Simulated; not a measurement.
# AuCu3-type AcSi3

Level of theory: DFT, PBE with spin–orbit coupling, two-component spinors; plane waves to 600 eV with PAW datasets, 8×8×8 k-mesh, Gaussian smearing of 0.05 eV. The datasets are the program's generated set soft_2.

```
Ac Si
1.0
     4.43685    0.00000    0.00000
     0.00000    4.43685    0.00000
     0.00000    0.00000    4.43685
Ac Si
1 3
Direct
  0.00000 0.00000 0.00000
  0.00000 0.50000 0.50000
  0.50000 0.50000 0.00000
  0.50000 0.00000 0.50000
```

The cell came from substitution into a structure type; whether the compound takes it is for experiment to say.

Cell and atoms are those of this level's equilibrium.

The cell has space group Pm-3m (read at 0.01 Å). In it the stress is 0.00, 0.00, 0.00, 0.00, 0.00, 0.00 GPa and the largest force component 0.000 eV/Å. Each change below starts from this cell, without further relaxation. Stress is in GPa, positive in compression, in the order xx, yy, zz, yz, xz, xy; energies are counted from the cell above and are free energies with the smearing's entropy, which match forces and stress in a metal.

Question: What happens when atom 2 (Si) is moved by 0.20 Å along x?

Answer: The energy changes by -48.2 meV per cell, and the force on it along the shift is 0.479 eV/Å (−F/u = -2.40 eV/Å²). Stress: 0.68, -0.18, -0.18, 0.00, 0.00, 0.00.
| atom | Fx (eV/Å) | Fy | Fz |
| --- | --- | --- | --- |
| Ac1 | -0.105 | 0.000 | 0.000 |
| Si2 | 0.479 | 0.000 | 0.000 |
| Si3 | -0.187 | 0.000 | 0.000 |
| Si4 | -0.187 | 0.000 | 0.000 |

Question: What stress follows from an engineering strain of 3 % in yy, atoms carried along?

Answer: -1.08, -3.30, -1.08, 0.00, 0.00, 0.00 GPa; the energy changes by 28.4 meV per cell.
The change of the stress over the strain gives a clamped-atom stiffness of about 110 GPa for this component, a secant value that lies under the elastic constant in tension and over it in compression, by several per cent for each per cent of strain.

A displaced or strained copy of the relaxed cell lay 12.0 meV/atom lower, so the structure isn't a true minimum at this level.

Timing: 3 timed runs behind this (inputs of 4 atoms) took 42 to 63 s of wall time each, on 4 threads (processor not recorded). The program was a development build.
